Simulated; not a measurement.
Consider the following.

BeTe:
```xyz
4
Lattice="3.7758 0.0000 0.0000 0.0000 3.7758 0.0000 0.0000 0.0000 6.8797" Properties=species:S:1:pos:R:3 pbc="T T T"
Be     0.0000     1.8879     0.0000
Be     1.8879     0.0000     3.4399
Te     0.0000     0.0000     1.7199
Te     0.0000     0.0000     5.1598
```

This is the PBE-relaxed structure.

Question: All from DFT-PBE with PAW potentials, unless another level is named. Estimate the electronic character.

Answer: metallic (no gap).

Question: Predict the formation energy from the elements (no fitted shifts).

Answer: 0.33 eV/atom.

Question: What about the density of states at the Fermi level?

Answer: 0.40 states/eV per atom (mean over ±0.08 eV).

Space group P4_2/mmc. The cell is a constructed one: a structure type filled with these elements; neither database checked (COD, Materials Project) lists it. COD files the formula under space group No. 216, so this cell is another polymorph or a model. Its standing as an ambient phase is unchecked. The cell was relaxed with PBE under the symmetry of its start; its stability against distortions is not shown here. The references are the lowest solids computed at this level, not always the standard phases. Scalar-relativistic: spin–orbit coupling is off unless named, which matters more the heavier the elements.

Potentials: the later of the program's two PAW sets.
